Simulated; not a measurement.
Here is the system:

LaNbO₄:
```cif
data_La4Nb4O16
_chemical_formula_sum 'La4 Nb4 O16'
_space_group_name_H-M_alt 'I41/a :1'
_space_group_IT_number 88
_space_group_name_Hall 'I 4bw -1bw'
_cell_length_a 5.36994
_cell_length_b 5.36994
_cell_length_c 11.49845
_cell_angle_alpha 90.000
_cell_angle_beta 90.000
_cell_angle_gamma 90.000
loop_
_space_group_symop_operation_xyz
  'x, y, z'
  '-y, x+1/2, z+1/4'
  '-x+1/2, -y+1/2, z+1/2'
  'y+1/2, -x, z+3/4'
  '-x, -y+1/2, -z+1/4'
  'y, -x, -z'
  'x+1/2, y, -z+3/4'
  '-y+1/2, x+1/2, -z+1/2'
  'x+1/2, y+1/2, z+1/2'
  '-y+1/2, x, z+3/4'
  '-x, -y, z'
  'y, -x+1/2, z+1/4'
  '-x+1/2, -y, -z+3/4'
  'y+1/2, -x+1/2, -z+1/2'
  'x, y+1/2, -z+1/4'
  '-y, x, -z'
loop_
_atom_site_label
_atom_site_type_symbol
_atom_site_symmetry_multiplicity
_atom_site_Wyckoff_symbol
_atom_site_fract_x
_atom_site_fract_y
_atom_site_fract_z
_atom_site_occupancy
La1 La 4 a 0.00000 0.00000 0.00000 1
Nb1 Nb 4 b 0.00000 0.00000 0.50000 1
O1 O 16 f 0.25687 0.16410 0.16291 1
```
(The calculation used a cell of 12 atoms; values per cell refer to that cell.)

This is the PBEsol-relaxed structure.

Question: All from DFT-PBEsol with PAW potentials, unless another level is named. Predict the hole effective mass with spin–orbit coupling.

Answer: 1.4, 2.3, 4.2 mₑ (principal values).

Question: Give the formation energy from the elements (no fitted shifts).

Answer: -305 kJ/mol of atoms.

Question: Give the HSE06 gap on the PBEsol cell.

Answer: 5.74 eV.

Space group I4_1/a. The first step of the workflow began from a Materials Project structure, measured or hypothetical; the Crystallography Open Database files this formula in space group No. 88, but the cells were not matched. Its standing as an ambient phase is unchecked. Symmetry was held in the PBEsol relaxation. At this level the phase is mechanically unstable. No spin polarisation was allowed. The references are the lowest solids computed at this level, not always the standard phases (solids in place of the gases). Scalar-relativistic: spin–orbit coupling is off unless named, which matters more the heavier the elements.

Potentials: the later of the program's two PAW sets.
